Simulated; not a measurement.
InSe:
Space group P-6m2 (No. 187); a = b = 4.087 Å, c = 18.651 Å, α = β = 90.00°, γ = 120.00°

```
atom  site  symmetry       x       y       z
----  ----  --------  ------  ------  ------
In      2g       3m.  0.0000  0.0000  0.4243
In      2h       3m.  0.3333  0.6667  0.0757
Se      2i       3m.  0.6667  0.3333  0.1440
Se      2h       3m.  0.3333  0.6667  0.3560
```

Relaxed at zero pressure with PBE (plane waves, PAW).

The volume is lowered by 3 % and shape and atoms relax at that volume. What pressure results, and how do the axes share the change?

0.1 GPa; a -0.1 %, b -0.1 %, c -2.8 %; the energy rises by 0 meV/atom.

The gap sampled on the k-mesh is 0.78 eV before. And after?

0.64 eV.

Give the new structure.


Space group P-6m2 (No. 187); a = 4.0831 Å, b = 4.0831 Å, c = 18.1282 Å, α = 90.00°, β = 90.00°, γ = 120.00°

```tsv
atom	site	symmetry	x	y	z
In	2g	3m.	0.0000	0.0000	0.4221
In	2h	3m.	0.3333	0.6667	0.0779
Se	2i	3m.	0.6667	0.3333	0.1481
Se	2h	3m.	0.3333	0.6667	0.3519
```

The phase is kept; no other phase was compared at this pressure.

The workflow started from a Materials Project entry (that database holds measured and hypothetical structures alike); the Crystallography Open Database copy checked does not list it. InSe is known in several stackings of the same layers; this cell shows one stacking only. The PBE relaxation kept the symmetry of its start; its stability against distortions is not shown here. A crystal of weakly bound layers computed without a dispersion correction: the cell and the soft elastic constants depend strongly on that. Scalar-relativistic: spin–orbit coupling is off unless named, which matters more the heavier the elements.

Potentials: the later of the program's two PAW sets.
